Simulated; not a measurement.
AcI2 in the fluorite structure

Level of theory: DFT, PBE, scalar-relativistic, no spin polarisation; plane waves to 600 eV with PAW datasets, 8×8×8 k-mesh, Gaussian smearing of 0.05 eV. The datasets are the program's generated set soft_2.

Space group Fm-3m (No. 225). a = 8.020 Å, b = 8.020 Å, c = 8.020 Å, α = 90.00°, β = 90.00°, γ = 90.00°
```csv
atom,site,symmetry,x,y,z
Ac,4a,m-3m,0.0000,0.0000,0.0000
I,8c,-43m,0.2500,0.7500,0.7500
```

This is a trial structure made by placing the elements on a prototype's sites, so it needn't be the stable form.

Q: Which orbitals carry the states at the Fermi level, and how many states are there?

A: Within 0.1 eV of it: Ac 6d 85 % (shares among the projected shells). The Fermi level sits on a steep edge: the density of states is 3.2, 4.9 and 6.8 states/eV per cell at −0.1, 0 and +0.1 eV.

Density of states (tetrahedra, averaged over 0.4 eV; states/eV per cell of 3 atoms; energy in eV from the Fermi level; projections on Löwdin-orthogonalised atomic orbitals, summed over sites):

```tsv
E	total	I 5p	Ac 6d	Ac 5f	Ac 7s	I 5s
-6.45	1.6	1.2	0.1	0.0	0.2	0.0
-6.05	4.2	3.2	0.6	0.1	0.2	0.0
-5.65	6.8	5.5	0.9	0.1	0.2	0.0
-5.25	3.0	2.4	0.3	0.1	0.1	0.0
-4.85	3.8	3.2	0.3	0.1	0.0	0.0
-4.45	4.4	3.8	0.3	0.1	0.0	0.0
-4.05	5.8	5.1	0.4	0.2	0.0	0.0
-3.65	0.5	0.4	0.0	0.0	0.0	0.0
-3.25	0.0	0.0	0.0	0.0	0.0	0.0
-2.85	0.0	0.0	0.0	0.0	0.0	0.0
-2.45	0.0	0.0	0.0	0.0	0.0	0.0
-2.05	0.0	0.0	0.0	0.0	0.0	0.0
-1.65	0.0	0.0	0.0	0.0	0.0	0.0
-1.25	0.0	0.0	0.0	0.0	0.0	0.0
-0.85	0.0	0.0	0.0	0.0	0.0	0.0
-0.45	0.7	0.0	0.5	0.0	0.1	0.0
-0.05	4.2	0.1	3.3	0.2	0.3	0.0
0.35	4.2	0.1	3.7	0.1	0.1	0.0
0.75	1.7	0.1	1.2	0.1	0.1	0.1
1.15	5.0	0.3	3.2	0.4	0.2	0.3
1.55	4.0	0.4	2.0	0.7	0.3	0.1
```

The calculation's cell holds 55 valence electrons, an odd number. Without magnetic order each band takes two, so one stays part-filled and the crystal must be a metal. A formal count (Ac³⁺, I⁻) leaves 1 electron a formula unit beyond the anions' closed shells. It goes into the bands above the anion p states, which fits the metal found.

These numbers lack spin–orbit coupling. Spin polarisation wasn't tried.

Timing: the PBE single point behind this (3 atoms in its input) needed 27 s of wall time on 2 threads (processor not recorded). The program was a development build.
